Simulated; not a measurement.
ZrMo:
```
CELL_PARAMETERS angstrom
      1.59090    -5.94470     0.00000
      1.59090     5.94470     0.00000
      0.00000     0.00000     4.02393
ATOMIC_POSITIONS crystal
  Zr 0.66947 0.33053 0.25000
  Mo 0.94055 0.05945 0.25000
  Zr 0.33053 0.66947 0.75000
  Mo 0.05945 0.94055 0.75000
```

This is the PBEsol-relaxed structure.

Q: All from DFT-PBEsol with PAW potentials, unless another level is named. Estimate the density of states at the Fermi level.

A: 1.0 states/eV per atom (mean over ±0.08 eV).

Q: And the formation energy from the elements (no fitted shifts)?

A: 240 meV/atom.

Space group Cmcm. The start of the workflow was typed in or built on a structure type; neither database checked (COD, Materials Project) lists it. Whether it is the stable phase at ambient conditions was not checked. The cell was relaxed with PBEsol under the symmetry of its start; its stability against distortions is not shown here. The run is not spin-polarised. Its formation energy is positive at this level, so the cell may be metastable or incomplete. The references are the lowest solids computed at this level, not always the standard phases. Scalar-relativistic: spin–orbit coupling is off unless named, which matters more the heavier the elements.

Potentials: the earlier of the program's two PAW sets. The files were generated under PBE; for other functionals the program regenerates the frozen cores, and for LDA and PBEsol the local potential too.
